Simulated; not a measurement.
FeCo:
```xyz
2
Lattice="2.8384 0.0000 0.0000 0.0000 2.8384 0.0000 0.0000 0.0000 2.8384" Properties=species:S:1:pos:R:3 pbc="T T T"
Fe     0.0000     0.0000     0.0000
Co     1.4192     1.4192     1.4192
```
Starting moments (μB, in the order of the atoms Fe Co): 3.1 1.9.

Relaxed with r²SCAN in a plane-wave PAW code. Indices refer to the conventional cell of Pm-3m, a = 2.8384 Å, b = 2.8384 Å, c = 2.8384 Å, α = 90.00°, β = 90.00°, γ = 90.00°.

Q: Simulate the powder diffraction pattern (Cu Kα, λ = 1.54184 Å; lines above 1 %) up to 2θ = 90°.

A: Simulated powder pattern, Cu Kα, λ = 1.54184 Å (kinematic, ideal powder, no thermal factors, no anomalous dispersion; the 30 strongest lines at most, above 1 %, up to 2θ = 90°):

| 2θ (°) | d (Å) | I/Imax (%) | hkl |
|---|---|---|---|
| 45.18 | 2.007 | 100 | (110) |
| 65.80 | 1.419 | 15 | (200) |
| 83.41 | 1.159 | 28 | (211) |

The r²SCAN relaxation kept the symmetry of its start. Magnetic state: ferromagnetic, chosen from 5 collinear starts compared on coarse meshes (ties went to the first, and starts can fall back to one state), not a proven ground state. Textbook magnetic order: ferromagnetic. Other orbital occupations within this spin state were not tried. For itinerant 3d metals, meta-GGAs of the SCAN family and hybrids are commonly reported to give too large moments.

Potentials: the later of the program's two PAW sets.
